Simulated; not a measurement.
BeSe:
```cif
data_Be4Se4
_chemical_formula_sum 'Se4 Be4'
_space_group_name_H-M_alt 'F-43m'
_space_group_IT_number 216
_space_group_name_Hall 'F -4 2 3'
_cell_length_a 5.16182
_cell_length_b 5.16182
_cell_length_c 5.16182
_cell_angle_alpha 90.000
_cell_angle_beta 90.000
_cell_angle_gamma 90.000
loop_
_atom_site_label
_atom_site_type_symbol
_atom_site_symmetry_multiplicity
_atom_site_Wyckoff_symbol
_atom_site_fract_x
_atom_site_fract_y
_atom_site_fract_z
_atom_site_occupancy
Se1 Se 4 c 0.25000 0.25000 0.25000 1
Be1 Be 4 a 0.00000 0.00000 0.00000 1
```
(The calculation used a cell of 2 atoms; values per cell refer to that cell.)

Relaxed with r²SCAN.

Question: Decompose the optical modes at the zone centre into irreducible representations, and say which are infrared and Raman allowed.

Answer: Point group -43m: Γ_opt = T2. Infrared: T2. Raman: T2.

Question: Assign frequencies (DFPT, the unnamed program at the r²SCAN level (PAW); without the LO–TO term).

Answer: T2 496 cm⁻¹.

The r²SCAN relaxation kept the symmetry of its start; phonons on a q-mesh show no instability.

Potentials: the later of the program's two PAW sets.
